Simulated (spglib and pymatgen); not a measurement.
**EuS in Fm-3m**

Space group Fm-3m (No. 225); a = 5.882 Å, b = 5.882 Å, c = 5.882 Å, α = 90.00°, β = 90.00°, γ = 90.00°

```json
[
 {"atom": "Eu", "site": "4a", "symmetry": "m-3m", "x": "0.0000", "y": "0.0000", "z": "0.0000"},
 {"atom": "S", "site": "4b", "symmetry": "m-3m", "x": "0.5000", "y": "0.5000", "z": "0.5000"}
]
```

Q: Expand the sites to the full conventional cell.

A: 8 atoms, in fractional coordinates:

```tsv
atom	x	y	z
Eu	0.0000	0.0000	0.0000
Eu	0.0000	0.5000	0.5000
Eu	0.5000	0.0000	0.5000
Eu	0.5000	0.5000	0.0000
S	0.0000	0.0000	0.5000
S	0.0000	0.5000	0.0000
S	0.5000	0.0000	0.0000
S	0.5000	0.5000	0.5000
```

Structure: Materials Project mp-20587, relaxed with DFT. By spglib and pymatgen, symprec 0.01 Å.
